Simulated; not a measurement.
Input:

YbSi2Rh2:
```cif
data_Rh4Si4Yb2
_chemical_formula_sum 'Yb2 Si4 Rh4'
_space_group_name_H-M_alt 'I4/mmm'
_space_group_IT_number 139
_space_group_name_Hall '-I 4 2'
_cell_length_a 4.04237
_cell_length_b 4.04237
_cell_length_c 9.93684
_cell_angle_alpha 90.000
_cell_angle_beta 90.000
_cell_angle_gamma 90.000
loop_
_atom_site_label
_atom_site_type_symbol
_atom_site_symmetry_multiplicity
_atom_site_Wyckoff_symbol
_atom_site_fract_x
_atom_site_fract_y
_atom_site_fract_z
_atom_site_occupancy
Yb1 Yb 2 a 0.00000 0.00000 0.00000 1
Si1 Si 4 e 0.00000 0.00000 0.37581 1
Rh1 Rh 4 d 0.00000 0.50000 0.25000 1
```
(The calculation used a cell of 5 atoms; values per cell refer to that cell.)

This is the r²SCAN-relaxed structure.

Q: All from r²SCAN (plane waves, PAW), unless another level is named. Predict the electronic character.

A: metallic (no gap).

Q: Give the formation energy from the elements (no fitted shifts).

A: -1.12 eV/atom.

Q: And the density of states at the Fermi level?

A: 0.52 states/eV per atom (mean over ±0.08 eV).

Q: Next, the gap with spin–orbit coupling?

A: none (metallic).

The workflow started from a Materials Project entry (that database holds measured and hypothetical structures alike); the Crystallography Open Database copy checked does not list it. Whether it is the stable phase at ambient conditions was not checked. The cell was relaxed with r²SCAN under the symmetry of its start; whether a distortion lowers the energy is not shown. No spin polarisation was allowed, though the real compound is a heavy-fermion metal with nearly trivalent Yb and local 4f moments: the formation energy and the density of states are those of the non-magnetic state, and the latter leaves out the heavy-fermion enhancement. The 4f shell is in the valence. No Hubbard U is applied. The references are the lowest solids computed at this level, not always the standard phases. Scalar-relativistic: spin–orbit coupling is off unless named, which matters more the heavier the elements.

Potentials: the later of the program's two PAW sets.
